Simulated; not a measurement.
Input:

P₃N₅:
```cif
data_N10P6
_chemical_formula_sum 'P6 N10'
_space_group_name_H-M_alt 'P 1'
_space_group_IT_number 1
_cell_length_a 5.05291
_cell_length_b 5.05291
_cell_length_c 9.25950
_cell_angle_alpha 69.454
_cell_angle_beta 110.546
_cell_angle_gamma 108.489
loop_
_space_group_symop_operation_xyz
  'x, y, z'
loop_
_atom_site_label
_atom_site_type_symbol
_atom_site_fract_x
_atom_site_fract_y
_atom_site_fract_z
_atom_site_occupancy
P1 P 0.51734 0.51734 0.75000 1
P2 P 0.48266 0.48266 0.25000 1
P3 P 0.33781 0.07028 0.05508 1
P4 P 0.66219 0.92972 0.94492 1
P5 P 0.07028 0.33781 0.44492 1
P6 P 0.92972 0.66219 0.55508 1
N1 N 0.49968 0.78990 0.10004 1
N2 N 0.50032 0.21010 0.89996 1
N3 N 0.78990 0.49968 0.39996 1
N4 N 0.21010 0.50032 0.60004 1
N5 N 0.76970 0.50692 0.69116 1
N6 N 0.23030 0.49308 0.30884 1
N7 N 0.50692 0.76970 0.80884 1
N8 N 0.49308 0.23030 0.19116 1
N9 N 0.00000 0.00000 0.00000 1
N10 N 0.00000 0.00000 0.50000 1
```

This is the PBE-relaxed structure.

### Question
All from PBE in a plane-wave PAW code, unless another level is named. Estimate the smallest direct gap on the standard path.

### Answer
3.81 eV.

### Question
Give the formation energy from the elements (no fitted shifts).

### Answer
-24 kJ/mol of atoms.

### Question
And the valence-band maximum?

### Answer
at Γ.

Space group C2/c. The first step of the workflow began from a Materials Project structure, measured or hypothetical; the Crystallography Open Database copy checked does not list it. Its standing as an ambient phase is unchecked. The cell was relaxed with PBE under the symmetry of its start; its stability against distortions is not shown here. The references are the lowest solids computed at this level, not always the standard phases (solids in place of the gases).

Potentials: the earlier of the program's two PAW sets.
